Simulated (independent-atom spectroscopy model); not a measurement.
**X-ray fluorescence of TaCrP**

Material: TaCrP, density 10.845 g/cm³ (from a DFT-relaxed cell). Calculated with the Sherman equation for a thick sample under monochromatic light: primary fluorescence only, ideal detector. Only a fixed set of main lines is modelled (Kα, Kβ; from Sc Lℓ, Lη, Lα, Lβ1-4,6,15, Lγ1-3; from Gd Mα and Mβ, which are rough), and Siegbahn partners within 80 eV are merged at their weighted mean. Lines under 1 keV or 0.3 % are left out.

Input settings:

```yaml
task: "xrf"
elements: ["Ta", "Cr", "P"]
counts: [1, 1, 1]
density: 10.845   # g/cm^3
photon_energy: 40.0   # keV
incidence_angle: 30   # deg
take_off_angle: 60   # deg
```

Conditions: 40 keV photons, incidence 30°, take-off 60° from the surface.

```
energy (keV)  assignment  relative intensity  depth (μm)
       1.709    Ta Mα1,2                 2.8        0.63
       1.766       Ta Mβ                0.65        0.43
       5.412    Cr Kα1,2                11.6         2.2
       5.947    Cr Kβ1,3                 1.9         2.8
       7.173       Ta Lℓ                 3.3         3.3
       8.140    Ta Lα1,2               100.0         4.5
       8.428       Ta Lη                 1.9         4.9
       9.213      Ta Lβ4                25.5         6.1
       9.316      Ta Lβ6                 1.5         6.2
       9.343      Ta Lβ1                91.6         6.3
       9.488      Ta Lβ3                34.7         6.5
       9.651   Ta Lβ2,15                26.1         6.8
      10.895      Ta Lγ1                12.7         4.7
      11.251    Ta Lγ2,3                 9.6         4.0
```

The depth is the 1/e sampling depth of each line in this geometry.

No peak is listed for P: its lines are not excited, lie outside the range or fall under the cut.
